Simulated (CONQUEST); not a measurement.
CONQUEST run on Au (P1, 4 atoms in the cell; from Materials Project mp-81, changed as shown): self-consistent single point.

Level of theory: LDA (PW92), numerical atomic orbitals double-zeta with polarisation (the shipped basis), PseudoDojo norm-conserving potentials made for LDA (CONQUEST).

The change in words: atoms moved at random. Reference geometry (Fm-3m):
```yaml
crystal:
  lattice:
    - [4.10246, 0.00000, 0.00000]
    - [0.00000, 4.10246, 0.00000]
    - [0.00000, 0.00000, 4.10246]
  atoms:
    - { symbol: Au, position: [0.00000, 0.00000, 0.00000] }
    - { symbol: Au, position: [0.00000, 0.50000, 0.50000] }
    - { symbol: Au, position: [0.50000, 0.00000, 0.50000] }
    - { symbol: Au, position: [0.50000, 0.50000, 0.00000] }
```

Reference input (self-consistent single point, DFT, LDA (PW92), numerical atomic orbitals double-zeta with polarisation (the shipped basis), PseudoDojo norm-conserving potentials made for LDA): basis = DZP; Diag.MPMeshX, Y, Z = 8 8 8; potentials = PseudoDojo norm-conserving LDA; Grid.GridCutoff = 175 Ha; DM.SolutionMethod = diagon; Diag.kT = 0.004998 Ha; Diag.GammaCentred = true; minE.SCTolerance = 1.0e-06; SC.MaxIters = 100; SC.LinearMixingFactor = 0.5; SC.KerkerPreCondition = true; SC.KerkerFactor = 0.1 1/bohr. This run's input differs from it in these lines:

```diff
@@ -33,6 +33,6 @@
 4
-    0.000000000     0.000000000     0.000000000  1 T T T
-    0.000000000     0.500000000     0.500000000  1 T T T
-    0.500000000     0.000000000     0.500000000  1 T T T
-    0.500000000     0.500000000     0.000000000  1 T T T
+    0.001853000     0.990170000     0.998734000  1 T T T
+    0.994787000     0.508586000     0.504276000  1 T T T
+    0.487389000     0.992588000     0.503635000  1 T T T
+    0.515971000     0.508655000     0.993355000  1 T T T
```

Output (repeated stretches shortened):

```
    new_SC_potl: Starting.  Tolerance:  0.10000E-05

    PulayMixSC: Starting Pulay mixing, A_up =  0.500 A_dn =  0.500
    PulayMixSC: Spin non-polarised calculation.
    PulayMixSC: with Kerker preconditioning, q0 =  0.100
          Harris-Foulkes Energy            :    -16060.859224309580895 eV
          GroundState Energy (E-(1/2)TS)   :    -16060.903292741710175 eV
          Free Energy (E-TS)               :    -16060.947361173835816 eV
          DFT Total Energy                 :    -16057.588141705162343 eV
          Total number of electrons        :        76.000000000002288
   [... lines left out ...]
          Total number of electrons        :        76.000059447470818
    PulayMixSC: Pulay iteration     5 residual:              0.34577E-05
          Harris-Foulkes Energy            :    -16059.313363120309077 eV
          GroundState Energy (E-(1/2)TS)   :    -16059.348144718451294 eV
          Free Energy (E-TS)               :    -16059.382926316591693 eV
          DFT Total Energy                 :    -16059.313362571492689 eV
          Total number of electrons        :        76.000059368949309
    PulayMixSC: Pulay iteration     6 residual:              0.91712E-06
    PulayMixSC: Reached SCF tolerance of  0.91712E-06 after      6 iterations
      | Number of electrons      =        76.000059
      |* band energy as 2Tr[K.H] =     -2737.822043052458412 eV
      |  screened ion-ion energy =    -12715.878873088624459 eV
      |  Ha correction           =        99.726343441180617 eV
      |  XC correction           =      -705.340434196437627 eV
      | GS Energy as E-(1/2)TS   =    -16059.348144718451294 eV
      | Free Energy as E-TS      =    -16059.382926316591693 eV
      |* Harris-Foulkes energy   =    -16059.313363120309077 eV
      |* DFT total energy        =    -16059.313362571492689 eV
      |  estimated accuracy      =        -0.000000548815926 eV

    force: Forces on atoms (eV/a0)
    force:  Atom   X              Y              Z
   [... lines left out ...]
    force:     4  -0.2392565852  -0.3032385164   0.1675475046

    force: Maximum force :        0.32041978(eV/a0) on atom         1 in y direction
    force: Force Residual:        0.36152172 eV/a0
    force: Total stress:          4.98621651     5.54557316     4.82047933 GPa
    force: Average pressure:     -5.11742300 GPa

    force: Finished force
    get_E_and_F: Change in energy during last step of electronic optimisation: -0.21502E-06
```

The run converged in 6 iterations. CONQUEST prints the stress tensor with tension positive. Against the reference run the free energy goes up by 17.1 meV/atom, the pressure goes from -5.79 to -5.12 GPa and the largest force goes from under 0.1 to 0.80 eV/Å.

The program uses no crystal symmetry, so grid and mesh can part values that symmetry would make equal. The atom-centred basis is finite, which shifts total energies, pressures and forces against plane waves. The structure comes from a collection of computed structures, made at another level of theory; the collection holds predicted forms beside known ones. Its lattice was then scaled.

Cost on one core: around 100 core-seconds (rough).
